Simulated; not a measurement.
Si (diamond, space group No. 227) under volume change, LDA in a plane-wave PAW code, scaled uniformly.

| V (Å³/atom) | E − E(relaxed) (meV/atom) | P (GPa) | gap on the k-mesh (eV) |
|---|---|---|---|
| 17.932 | ___ | ___ | ___ |
| 18.524 | ___ | ___ | ___ |
| 19.115 | 5.6 | 3.13 | 0.40 |
| 19.706 | 0.0 | 0.00 | 0.45 |
| 20.297 | 5.1 | -2.68 | 0.50 |
| 20.888 | 19.3 | -4.97 | 0.55 |
| 21.479 | 41.3 | -6.91 | 0.60 |

Question: What belongs in the gaps?

Answer: 
- 17.932, E − E(relaxed) (meV/atom): 56.6
- 17.932, P (GPa): 11.09
- 17.932, gap on the k-mesh (eV): 0.27
- 18.524, E − E(relaxed) (meV/atom): 23.8
- 18.524, P (GPa): 6.80
- 18.524, gap on the k-mesh (eV): 0.33

Question: What does a third-order Birch–Murnaghan fit give for V₀, B₀ and B′?

Answer: V₀ = 19.71 Å³/atom, B₀ = 96.3 GPa, B′ = 4.2.

Question: How does the gap respond to pressure near equilibrium?

Answer: dE_g/d ln V ≈ 1.8 eV, so dE_g/dP = −(dE_g/d ln V)/B₀ ≈ -19 meV/GPa (for the gap sampled on this mesh).

Space group Fd-3m (diamond). Symmetry was held in the LDA relaxation.

Potentials: the later of the program's two PAW sets.
